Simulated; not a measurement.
Given:

TiB₂:
```xyz
3
Lattice="3.0318 0.0000 0.0000 -1.5159 2.6256 0.0000 0.0000 0.0000 3.2247" Properties=species:S:1:pos:R:3 pbc="T T T"
Ti     0.0000     0.0000     0.0000
B      0.0000     1.7504     1.6124
B      1.5159     0.8752     1.6124
```

This is the PBE-relaxed structure.

All from the unnamed program at the PBE level (PAW), unless another level is named. Give the electronic character.

metallic (no gap).

What about the density of states at the Fermi level?

0.12 states/eV per atom (mean over ±0.08 eV).

Give the formation energy from the elements (no fitted shifts).

-1.06 eV/atom.

Space group P6/mmm. Symmetry was held in the PBE relaxation. No spin polarisation was allowed. The references are the lowest solids computed at this level, not always the standard phases.

Potentials: the later of the program's two PAW sets.
